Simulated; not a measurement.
# CuP, settings compared

The command:

```bash
dft run input.yaml --threads 1 --pin off --max-ram 2560MiB --backend cpu --events-out ev --progress --plain --runs-dir out
```

Input:

```yaml
crystal:
  lattice:
    - [4.84708243, 2.42354121, 2.42354121]
    - [2.42354121, 4.84708243, 2.42354121]
    - [2.42354121, 2.42354121, 4.84708243]
  atoms:
    - { symbol: Cu, position: [0.0, 0.0, 0.0] }
    - { symbol: Cu, position: [0.5, 0.5, 0.5] }
    - { symbol: P, position: [0.25, 0.25, 0.25] }
    - { symbol: P, position: [0.75, 0.75, 0.75] }
kpoints:
  mp_grid: { grid: [6, 6, 6], shift: [0, 0, 0] }
magnetization:
  spin_polarized: true
scf:
  occupations: { method: fermi_dirac, width: 0.0941 }
hamiltonian:
  pseudopotentials: { kind: paw }
  xc: r2scan
  hubbard:
    projectors: all-electron-ortho-atomic
    sites: [{ species: Cu, l: d, u_eff: 2.78 }]
basis:
  ecutwfc: 500
output:
  forces: true
  stress: true
  eigenvalues: true
```

Origin of the cell: a known structure type with other elements, at an estimated volume, so it need not be a known compound.

Output of this run (shortened):

```
basis.fft_grid_basis auto: the FFT boxes are laid along the combinations [[1, 0, -1], [0, 1, -1], [0, 0, 1]] of the cell's own vectors, 3.427, 3.427 and 5.936 Å long. The dense box has 25×25×45 points. […]
Cu: projections on atomic orbitals take those of the free atom [Ne] 3s2 3p6 3d10 4s1, of charge +0.00 (hamiltonian.pseudopotentials.projection_atoms); the dataset's partial waves leave at mos […]
P: projections on atomic orbitals take those of the free atom [Ne] 3s2 3p3, of charge +0.00 (hamiltonian.pseudopotentials.projection_atoms); the dataset's partial waves leave at most 1.0e-7 o […]
Pseudopotentials: kind: paw
Pseudopotential: Cu, paw, valence charge 19, recommended cutoff 500 eV (meta_gga), Cu.paw
Pseudopotential: P, paw, valence charge 5, recommended cutoff 500 eV (meta_gga), P.paw
Functional definition: r2SCAN
  exchange = r2scan_x(k0 = k0, k1 = k1, a1 = a1)
  correlation = r2scan_c
Crystal: 4 atoms, lattice volume = 56.939 Å³
Basis set: ecut = 500 eV, 1443 PW (Γ), FFT grids on a1−a3, a2−a3, a3, exchange–correlation on 100×100×180 points (64 copies of the dense FFT grid, shifted against one another)
[… 10 lines left out …]
Initial density: superposition of atomic densities (chi_scale 0.1, normalization cell, long waves kept (reshape's long-wave potential 0.00 eV rms))
Functional: x = r2scan, c = r2scan; τ floored in thin density (d = 2e-4 eV/Å³)
SCF iter   1: F=—  HF=-14779.678071 eV  Δρ=6.11e-2  dr2=6.04e0  dr2_τ=7.75e-3  dr2_m=0.00e0  M=0.000 μB ∫|m|=0.000 μB
SCF iter   2: F=—  HF=-14777.082906 eV  Δρ=4.59e-2  dr2=3.24e-1  dr2_τ=2.27e-2  dr2_m=8.98e-1  M=2.703 μB ∫|m|=2.703 μB
SCF iter   3: F=—  HF=-14778.630601 eV  Δρ=3.26e-2  dr2=1.78e-1  dr2_τ=1.33e-2  dr2_m=4.41e-1  M=0.856 μB ∫|m|=0.857 μB
SCF iter   4: F=—  HF=-14778.704527 eV  Δρ=3.20e-2  dr2=3.14e-1  dr2_τ=1.94e-3  dr2_m=2.79e-1  M=0.670 μB ∫|m|=0.671 μB  defer=4
SCF iter   5: F=—  HF=-14779.020849 eV  Δρ=2.40e-2  dr2=2.66e-1  dr2_τ=1.48e-3  dr2_m=5.13e-2  M=0.258 μB ∫|m|=0.272 μB  defer=4
[… 2 lines left out …]
SCF iter   8: F=—  HF=-14779.011936 eV  Δρ=2.13e-4  dr2=7.84e-5  dr2_τ=2.11e-6  dr2_m=0.00e0  M=0.000 μB ∫|m|=0.000 μB
SCF iter   9: F=—  HF=-14779.012172 eV  Δρ=8.86e-4  dr2=1.16e-3  dr2_τ=1.86e-6  dr2_m=0.00e0  M=0.000 μB ∫|m|=0.000 μB  recentre
SCF iter  10: F=—  HF=-14779.011878 eV  Δρ=1.64e-4  dr2=2.05e-5  dr2_τ=1.11e-7  dr2_m=0.00e0  M=0.000 μB ∫|m|=0.000 μB
SCF iter  11: F=—  HF=-14779.011894 eV  Δρ=4.50e-5  dr2=2.62e-6  dr2_τ=4.37e-8  dr2_m=0.00e0  M=0.000 μB ∫|m|=0.000 μB
SCF iter  12: F=-14779.011895 eV  HF=-14779.011895 eV  Δρ=5.82e-6  dr2=6.82e-8  dr2_τ=2.59e-9  dr2_m=0.00e0  M=0.000 μB ∫|m|=0.000 μB
SCF 1 converged in 12 iterations: F = -14779.011895 eV  dr2 = 6.82e-8
SCF converged after 12 iterations
Magnetization: 0.0000 μB (24.0000 up, 24.0000 down)
Absolute magnetization: 0.0000 μB (∫|ρ↑−ρ↓|)
Spin contamination: 0.0000 ħ² per cell (⟨S²⟩ above its minimum at these occupations)
Per-site moments (μB) at R_I (Å): [(0.0, 0.999711), (0.0, 0.999711), (0.0, 0.999711), (0.0, 0.999711)]
Free energy (F): -14779.011895 eV
Harris-Foulkes:  -14779.011895 eV  (|F-HF|=1.84e-8)
Internal energy: -14778.968758 eV  (E = F + TS)
E sigma→0 (E₀):  -14778.990326 eV
Entropy (-TS):   -0.043138 eV (-10.784 meV/atom)
Fermi energy:    11.861833 eV
--- Per-component energies (eV) ---
  E_band       = -921.587867
  E_kinetic    = 737.890979
  E_local      = -10283.895125  (includes V_loc(G=0)·N_el)
  E_nonlocal   = 859.712949
  E_hartree    = 4572.714531
  E_xc         = -283.140673
  E_vxc        = -377.980696  (∫ρ·V_xc dr)
  E_hubbard    = 0.903083  (on-site DFT+U / exact-exchange correction)
  E_vhub       = -25.025627  (the Hubbard potential's part of the band-sum identity)
  E_paw        = -4509.702950  (= ΣΔE_a)
  E_vpaw       = -1001.564076  (= ΣTr[D̂ρ^β])
  E_aug_tail   = 0.000308  (compensation charges beyond the density's cutoff)
  E_vtau       = 23.820568  (kinetic-family band-sum trace: ∫τ·v_τ [+ j·A + Jᵃ·Aᵃ] dr)
  E_ewald      = -5872.667958
[… 5 lines left out …]
  atom   1  Cu     0.000000    -0.000000     0.000000
  atom   2  Cu     0.000000    -0.000000     0.000000
  atom   3  P      0.000000     0.000000     0.000000
  atom   4  P      0.000000     0.000000     0.000000
  max |Σ_I F_I| component: 0.0 eV/Å
--- Stress (GPa, compression-positive) ---
       -1.334293      -0.422371      -0.422371
       -0.422371      -1.334293      -0.422371
       -0.422371      -0.422371      -1.334293
  P = ⅓ Tr σ = -1.3343 GPa (-13.343 kbar)
Occupation matrices written to <dir>
```

The same input was run again with these changes:

1. `basis.ecutwfc` 500 → "25.7 Ry"; `basis.xc_grid` default → 2
2. `hamiltonian.hubbard` { projectors: all-electron-ortho-atomic, sites: [{ species: Cu, l: d, u_eff: 2.78 }] } → { sites: [{ species: Cu, l: d, u_eff: 1.0 }], double_counting: fll }; `basis.xc_grid` default → 1
3. `basis.ecutrho_ratio` default → 8; `hamiltonian.xc` r2scan → revpbe
4. `kpoints.mp_grid.grid` [6, 6, 6] → [1, 1, 1]; `scf.max_iter` default → 100

```
 run        end  SCF iterations  P (GPa)  max force component (eV/Å)  moment (μB)  ΔE(σ→0) (meV/atom)
base  converged              12    -1.33                       0.000         0.00                   0
   1  converged              12    -1.30                       0.000         0.00                9.67
   2  converged              12    -2.03                       0.000         0.00                   –
   3  converged              12     3.02                       0.000         0.00                   –
   4  converged              12    38.89                       0.000         4.00             2865.70
```

Energies are compared only where functional, datasets, charge and starting cell are the same.

Not properties of the system: run 1 (too coarse or loose: `basis.ecutwfc` = "25.7 Ry"), run 4 (one k-point for a small cell).

Caveats of the base run: no moments, though an odd count or open d shells may carry them; spin is on but no moment was typed; the k mesh is coarse if the cell is a metal.

Run 1: the cutoff lies below the datasets' advice.
Run 3: forces of this functional can be a tenth off on datasets made under PBE.
Run 4: one start, so the magnetic state may not be the lowest.

The base run ran for 18 s on 1 thread of Arm Neoverse V1, on a shared host, peak memory 0.56 GiB, from the program's own first density.
